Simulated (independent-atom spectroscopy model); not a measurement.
Simulated without chemical shifts from Dirac-Slater cross sections, dipole angular factors and TPP-2M paths; analyser transmission is flat. The TPP-2M gap parameter is set to 0, which shortens the paths if the solid is an insulator. Listed are full shells bound by more than 14 eV, with kinetic energy above 150 eV and area above 1 % of the strongest (a doublet is listed only if both partners pass the cuts on binding and kinetic energy, and then whole if its stronger partner passes 1 %); Auger lines and the 2s levels of N, O and F are left out, and shallow levels are bands in real solids. Conditions: photon energy 1253.6 eV, 54.7° between source and analyser; density 3.034 g/cm³.

Task: Every element of the compound shows at least one peak. Which elements are present, and in what ratio?

```
binding energy (eV)  relative intensity
               37.2                16.6
               54.7                 1.0
               66.3                 7.9
              512.1                73.7
              519.8                37.7
              532.0               100.0
              626.7                32.0
```

In this model the signal per atom, relative to the largest, is 1.00 for the peak at 512.1, 0.0139 for the peak at 54.7, 0.452 for the peak at 532.0.

Result: LiVO₃. Assignments: 37.2 V 3p, 54.7 Li 1s, 66.3 V 3s, 512.1 V 2p3/2, 519.8 V 2p1/2, 532.0 O 1s, 626.7 V 2s. Intensity over signal per atom gives V 73.7/1.00 ≈ 74, Li 1.0/0.0139 ≈ 74, O 100.0/0.452 ≈ 220, in the ratio 1 : 1 : 3.
